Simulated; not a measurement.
ZnS (6H polytype), relaxed and computed with several functionals (plane waves, PAW).

| functional | a (Å) | c (Å) | V (Å³/atom) | gap (eV) | B₀ by P(V) fit (GPa) |
|---|---|---|---|---|---|
| LDA | 3.743 | 18.374 | 18.58 | 2.15 | 86.3 |
| PBE | 3.848 | 18.877 | 20.17 | 2.04 | 69.3 |
| HSE06 | 3.836 | 18.805 | 19.97 | 3.30 | 74.9 |

Not the usual ambient phase: ZnS, 6H polytype. All cells were relaxed under the symmetry of their starts (and spin orders); stability against distortions was not tested throughout.

Potentials: the later of the program's two PAW sets.

The program is a plane-wave DFT code.
